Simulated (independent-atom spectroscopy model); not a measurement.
Calculated thin-foil intensities (RBEB ionisation, xraylib yields and rates) for an ideal detector. Only a fixed set of main lines is modelled (Kα, Kβ; from Sc Lℓ, Lη, Lα, Lβ1-4,6,15, Lγ1-3; from Gd Mα and Mβ, which are rough), and Siegbahn partners within 80 eV are merged at their weighted mean. Lines under 0.5 % are left out. Conditions: 200 keV beam, spectrum up to 40 keV.

Problem. Every element of the compound shows at least one peak. Which elements are present, and in what ratio?

| energy (keV) | relative intensity |
| --- | --- |
| 0.677 | 100.0 |
| 0.743 | 1.7 |
| 0.851 | 22.4 |
| 0.868 | 6.2 |
| 0.940 | 1.2 |
| 1.482 | 3.2 |
| 1.542 | 1.2 |
| 1.694 | 77.5 |
| 1.752 | 33.2 |
| 1.823 | 4.6 |
| 2.051 | 0.51 |
| 7.472 | 24.0 |
| 8.265 | 3.3 |
| 13.375 | 47.9 |
| 14.958 | 7.5 |
| 15.185 | 0.85 |

In this model the signal per atom, relative to the largest, is 0.553 for the peak at 0.677, 0.930 for the peak at 7.472, 1.00 for the peak at 1.694.

Solution. Rb₃NiF₇. Assignments: 0.677 F Kα1,2, 0.743 Ni Lℓ, 0.851 Ni Lα1,2, 0.868 Ni Lβ1, 0.940 Ni Lβ3,4, 1.482 Rb Lℓ, 1.542 Rb Lη, 1.694 Rb Lα1,2, 1.752 Rb Lβ1, 1.823 Rb Lβ3,4, 2.051 Rb Lγ2,3, 7.472 Ni Kα1,2, 8.265 Ni Kβ1,3, 13.375 Rb Kα1,2, 14.958 Rb Kβ1,3, 15.185 Rb Kβ2. Intensity over signal per atom gives F 100.0/0.553 ≈ 180, Ni 24.0/0.930 ≈ 26, Rb 77.5/1.00 ≈ 77, in the ratio 7 : 1 : 3.
